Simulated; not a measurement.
Crystals of one structure type (wurtzite) and one family of elements, relaxed and computed with LDA in a plane-wave PAW code.

```tsv
crystal	V (Å³/atom)	B₀ by P(V) fit (GPa)
BN	5.76	402
GaN	11.05	202
BP	11.32	176
BAs	13.23	147
AlP	20.05	?
GaAs	21.97	73.8
InP	24.71	70.9
```

Fit a straight line to ln B₀ against ln V and predict the withheld value.

Least squares on the 6 shown rows: ln B₀ = -1.24 × ln V + (8.200), with a scatter of 5 %. For AlP this gives 88.4. The run itself gave 89.8, within the scatter.

Not the usual ambient phase: BN, wurtzite (usually layered, hexagonal); BP, wurtzite; BAs, wurtzite; AlP, wurtzite; GaAs, wurtzite; InP, wurtzite. All cells were relaxed under the symmetry of their starts (and spin orders); stability against distortions was not tested throughout. Spin–orbit coupling is left out wherever it is not named.

Potentials: the later of the program's two PAW sets.
